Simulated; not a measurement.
A: hypothetical PbTe (zinc blende), a = b = c = 7.3355 Å, α = β = γ = 90.00°
B: KF (rock salt), a = 5.421 Å, b = 5.421 Å, c = 5.421 Å, α = 90.00°, β = 90.00°, γ = 90.00°
C: Mg₂Ge (anti-fluorite), a = 6.421 Å, b = 6.421 Å, c = 6.421 Å, α = 90.00°, β = 90.00°, γ = 90.00°
D: LaB6 (CaB6 type, space group Pm-3m), a = b = c = 4.1550 Å, α = β = γ = 90.00°

Scan: energy against volume (even scaling of the relaxed cell, symmetry kept). All come from one method, each on a k mesh of its own. All were relaxed with their symmetry unable to fall. LaB6 is run without spin polarisation. PbTe was placed on the zincblende prototype; in this space group it isn't among the measured cells at hand, so it is a hypothetical phase, unless it forms under other conditions; the measured ambient cells at hand have space group No. 225. Spin-orbit coupling is left out.

Problem. Order them by bulk modulus (fitted) (lowest first) at the level PBE (plane waves to 420 eV, PAW, scalar-relativistic).

Solution. A (24.4 GPa), B (29.0 GPa), C (49.7 GPa), D (174 GPa)

(A scan under strain: stresses follow from slopes of the energy per volume, elastic moduli from its curvatures.)
